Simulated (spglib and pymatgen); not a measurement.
## MoN: a form to analyse

The cell below is in an arbitrary setting: basis, origin, orientation and order of atoms are not standard.

```
MoN
1.0
    0.08966    -3.70484     3.31445
   -5.00858     1.75524     2.09747
    3.63382    -3.45378    -3.95888
Mo N
4 4
Direct
  0.48250   0.48900   0.75472
  0.98250   0.98900   0.25472
  0.48250   0.98900   0.75472
  0.98250   0.48900   0.25472
  0.64917   0.73900   0.25472
  0.31583   0.23900   0.25472
  0.81583   0.73900   0.75472
  0.14917   0.23900   0.75472
```

Problem. What is the symmetry of this crystal? Give space group, standard cell and sites.

Solution. Hexagonal, point group 6/mmm, Pearson symbol hP4, NiAs type structure; the primitive cell holds 4 atoms. Sites, in one of the equivalent choices of origin:

Space group P6₃/mmc (No. 194); a = b = 2.8705 Å, c = 5.7067 Å, α = β = 90.00°, γ = 120.00°

```csv
atom,site,symmetry,x,y,z
Mo,2a,-3m.,0.0000,0.0000,0.0000
N,2d,-6m2,0.6667,0.3333,0.2500
```

Coordinates from mp-1065394 of the Materials Project (computed, not measured). By spglib and pymatgen, symprec 0.01 Å.
